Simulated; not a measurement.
A run. Input:

Input:
```yaml
crystal:
  lattice:
    - [4.6305066531, 0.0, 0.0]
    - [0.0, 4.6305066531, 0.0]
    - [0.0, 0.0, 3.0877132341]
  atoms:
    - { symbol: Zn, position: [0.5, 0.5, 0.5] }
    - { symbol: Zn, position: [0.0, 0.0, 0.0] }
    - { symbol: F, position: [0.6967495685, 0.6967495685, 0.0] }
    - { symbol: F, position: [0.3032504315, 0.3032504315, 0.0] }
    - { symbol: F, position: [0.8032504315, 0.1967495685, 0.5] }
    - { symbol: F, position: [0.1967495685, 0.8032504315, 0.5] }
kpoints:
  mp_grid: { grid: [6, 6, 9] }
basis: { xc_grid: 2 }
hamiltonian:
  xc: lda
  pseudopotentials: { kind: paw }
scf:
  occupations: { method: gaussian, width: 0.01 }
relax:
  f_tol: 0.002
  max_steps: 60
  cell: { stress_tol: 0.03 }
output: { eigenvalues: true }
```

Output (shortened):

```
Pseudopotential: Zn, paw, valence charge 12
Pseudopotential: F, paw, valence charge 7
Functional definition: SPW92
Crystal: 6 atoms, lattice volume = 66.205 Å³
Basis set: ecut = 420 eV, 1259 PW (Γ), exchange–correlation on 64×64×48 points (8 copies of the dense FFT grid, shifted against one another)
Bands: 32, of which v1, the nominal top of the filled ones, is band 26 counted from 1 (25 counted from 0)
Symmetry: 16 space group operations
Space group: P42/mnm (ITA 136), of the structure as read, at distance tolerance 4.0e-5 Å
k-points: 50 of 324
SCF iter   1: F=—  HF=-9670.350605 eV  |F-HF|=—  |Δ(HF+E_count)|=         —  Δρ=2.32e-2  dr2=2.37e-1  ethr=1.77e-3  ⟨swp⟩=6.4  Hψ=7007  notcnv=0
preconditioner: auto → Resta (q_TF=auto, 2.621 Å⁻¹)
SCF iter   2: F=—  HF=-9670.279090 eV  |F-HF|=—  |Δ(HF+E_count)|=   7.15e-2  Δρ=4.62e-3  dr2=5.39e-3  ethr=4.55e-4  ⟨swp⟩=2.7  Hψ=3405  notcnv=0  defer=91
SCF iter   3: F=—  HF=-9670.277899 eV  |F-HF|=—  |Δ(HF+E_count)|=   1.19e-3  Δρ=2.44e-3  dr2=1.98e-3  ethr=1.04e-5  ⟨swp⟩=2.0  Hψ=1718  notcnv=0  defer=91
SCF iter   4: F=—  HF=-9670.277352 eV  |F-HF|=—  |Δ(HF+E_count)|=   5.47e-4  Δρ=3.24e-4  dr2=3.46e-5  ethr=3.80e-6  ⟨swp⟩=2.9  Hψ=2490  notcnv=0  defer=91
SCF iter   5: F=—  HF=-9670.277353 eV  |F-HF|=—  |Δ(HF+E_count)|=   1.08e-6  Δρ=1.43e-4  dr2=1.05e-5  ethr=6.65e-8  ⟨swp⟩=2.0  Hψ=2609  notcnv=0  defer=91
SCF iter   6: F=—  HF=-9670.277353 eV  |F-HF|=—  |Δ(HF+E_count)|=   3.79e-7  Δρ=3.51e-5  dr2=9.17e-7  ethr=2.03e-8  ⟨swp⟩=2.0  Hψ=2527  notcnv=0  defer=91
SCF iter   7: F=-9670.277353 eV  HF=-9670.277353 eV  |F-HF|=7.78e-9  |Δ(HF+E_count)|=   2.05e-7  Δρ=9.75e-6  dr2=8.54e-8  ethr=1.92e-10  ⟨swp⟩=8.3  Hψ=6658  notcnv=0
SCF 1 converged in 7 iterations: F = -9670.277353 eV  dr2 = 8.54e-8
relax step   1: F+E_penalty+E_count = -9670.27735317 eV  Δ(F+E_penalty+E_count) = +0.000e0 eV  max|allowed force component| = 8.744e-4 eV/Å  Δτ_max = 0.0000 Å  P = -0.012 GPa  Ω = 66.205 Å³  (7 SCF iters, dr2 threshold 1.00e-7 eV, accepted)
Crystal: 6 atoms, lattice volume = 66.205 Å³
iter 1 solved again at ethr=1.33e-7 eV; its pass at ethr=3.10e-3 eV (dr2=6.90e-5 eV) is discarded
SCF iter   1: F=—  HF=-9670.277352 eV  |F-HF|=—  |Δ(HF+E_count)|=         —  Δρ=9.96e-6  dr2=8.89e-8  ethr=1.33e-7  ⟨swp⟩=3.0  Hψ=11021  notcnv=0
preconditioner: auto → Resta (q_TF=auto, 2.621 Å⁻¹)
SCF iter   2: F=—  HF=-9670.277353 eV  |F-HF|=—  |Δ(HF+E_count)|=   9.57e-7  Δρ=6.01e-6  dr2=3.61e-8  ethr=1.71e-10  ⟨swp⟩=2.1  Hψ=2804  notcnv=0
SCF iter   3: F=—  HF=-9670.277353 eV  |F-HF|=—  |Δ(HF+E_count)|=   9.60e-9  Δρ=4.61e-6  dr2=1.44e-8  ethr=6.95e-11  ⟨swp⟩=2.0  Hψ=2631  notcnv=0
SCF iter   4: F=—  HF=-9670.277353 eV  |F-HF|=—  |Δ(HF+E_count)|=   4.34e-9  Δρ=7.01e-7  dr2=2.67e-10  ethr=2.77e-11  ⟨swp⟩=2.0  Hψ=2670  notcnv=0
SCF iter   5: F=—  HF=-9670.277353 eV  |F-HF|=—  |Δ(HF+E_count)|=  7.28e-11  Δρ=2.92e-7  dr2=3.80e-11  ethr=1.00e-12  ⟨swp⟩=2.9  Hψ=2826  notcnv=0
SCF iter   6: F=-9670.277353 eV  HF=-9670.277353 eV  |F-HF|=3.64e-12  |Δ(HF+E_count)|=  9.09e-12  Δρ=8.20e-8  dr2=3.39e-12  ethr=1.00e-12  ⟨swp⟩=5.0  Hψ=6865  notcnv=0
SCF 2 converged in 6 iterations: F = -9670.277353 eV  dr2 = 3.39e-12
relax step   2: F+E_penalty+E_count = -9670.27735319 eV  Δ(F+E_penalty+E_count) = -1.738e-8 eV  max|allowed force component| = 8.855e-4 eV/Å  Δτ_max = 0.0000 Å  P = -0.012 GPa  Ω = 66.205 Å³  stress off target by 1.89e-2 GPa  SCF on the basis re-selected at …
basis re-selected at this cell: Δ(F+E_penalty+E_count) = -1.738e-8 eV, ΔP =  0.000 GPa vs the last step
the relaxation is at rest under the 16 symmetry operations that the run kept from its start: a minimum is not shown …
SCF converged after 6 iterations
Free energy (F): -9670.277353 eV
Harris-Foulkes:  -9670.277353 eV  (|F-HF|=3.64e-12)
Internal energy: -9670.277353 eV  (E = F + TS)
E sigma→0 (E₀):  -9670.277353 eV
Fermi energy:    5.738869 eV
--- Per-component energies (eV) ---
  E_band       = -98.711693
  E_kinetic    = 1083.985814
  E_local      = -5669.329072  (includes V_loc(G=0)·N_el)
  E_nonlocal   = 1558.127674
  E_hartree    = 2264.823474
  E_xc         = -578.332028
  E_vxc        = -505.348357  (∫ρ·V_xc dr)
  E_paw        = -4281.455323  (= ΣΔE_a)
  E_vpaw       = -1095.802184  (= ΣTr[D̂ρ^β])
  E_aug_tail   = 0.007484  (compensation charges beyond the density's cutoff)
  E_ewald      = -4051.672666
  E_core_change = 3.567290  (= ΣΔE_core)
  E_smearing   =  0.000000  (= −TS)
  E_closure    = 0.000000  (closes the sum)
  Σ components = -9670.277353   (vs F -9670.277353, Δ=0.00e0)
  [band-id]    e_kinetic+e_local+e_nonlocal+2·e_hartree+e_vxc+e_vpaw+e_augmentation_tail = -98.711692   (vs E_band -98.711693, Δ=6.95e-7)
--- Forces (eV/Å), atoms counted from 1 ---
  atom   1  Zn     0.00000000     0.00000000     0.00000000
  atom   2  Zn     0.00000000     0.00000000     0.00000000
  atom   3  F     -0.00088545    -0.00088545     0.00000000
  atom   4  F      0.00088545     0.00088545     0.00000000
  atom   5  F      0.00088545    -0.00088545     0.00000000
  atom   6  F     -0.00088545     0.00088545     0.00000000
  max |Σ_I F_I| component: 8.67e-19 eV/Å
--- Stress (GPa, compression-positive) ---
       -0.018861       0.000000       0.000000
        0.000000      -0.018861       0.000000
        0.000000       0.000000       0.001045
  P = ⅓ Tr σ = -0.0122 GPa (-0.122 kbar)
--- Band table (eV; the first three rows and the last of 50) ---
  k-point 0: bands = ["-17.8947", "-16.9691", "-16.9691", "-16.9255", "-2.7589", "-1.7661", "-0.9434", "-0.9156", "-0.9156", "0.2602", "0.2602", "0.4153", "0.7469", "0.8289", "0.8668", "0.8668", "0.9203", "1.3999", "1.7171", "2.2564", "2.2706", "2.2706", …
  k-point 1: bands = ["-17.8463", "-16.9625", "-16.9625", "-16.9312", "-2.6540", "-1.7231", "-0.9540", "-0.9540", "-0.8625", "0.0509", "0.3795", "0.3795", "0.6340", "0.7770", "0.7770", "0.8297", "0.9247", "1.5000", "1.6483", "2.2404", "2.3015", "2.3015", …
  k-point 2: bands = ["-17.7116", "-16.9564", "-16.9459", "-16.9459", "-2.3618", "-1.6141", "-0.9826", "-0.9826", "-0.6305", "-0.5416", "0.1731", "0.5268", "0.5268", "0.6291", "0.6291", "0.8135", "0.9160", "1.2388", "1.9949", "2.1969", "2.3523", "2.3523", …
  k-point 49: bands = ["-17.1745", "-17.1745", "-16.9609", "-16.9609", "-1.9965", "-1.9965", "-1.1762", "-1.1762", "-0.7833", "-0.7833", "-0.3370", "-0.3370", "0.5674", "0.5674", "0.9895", "0.9895", "1.2472", "1.2472", "2.2525", "2.2525", "2.3460", "2.3460", …
--- Relaxed structure (1 steps of the walk, 1 accepted, 1 SCFs on fresh bases) ---
  F+E_penalty+E_count = -9670.27735319 eV   max|allowed force component| = 8.855e-4 eV/Å   (the final SCF, on the basis selected at the relaxed cell)
  cell:  # Å, volume = 66.2055 Å³
    - [4.6305066531, 0.0, 0.0]
    - [0.0, 4.6305066531, 0.0]
    - [0.0, 0.0, 3.0877132341]
  atoms:
    - { symbol: Zn, position: [0.5, 0.5, 0.5] }
    - { symbol: Zn, position: [0.0, 0.0, 0.0] }
    - { symbol: F, position: [0.6967495685, 0.6967495685, 0.0] }
    - { symbol: F, position: [0.30325043150000003, 0.30325043150000003, 0.0] }
    - { symbol: F, position: [0.8032504315, 0.1967495685, 0.5] }
    - { symbol: F, position: [0.1967495685, 0.8032504315, 0.5] }
```

Cost: around 9 core-seconds (rough) on shared cores.

Space group P4_2/mnm (rutile). The LDA relaxation kept the symmetry of its start.

Potentials: the later of the program's two PAW sets.

The program is a plane-wave DFT code.
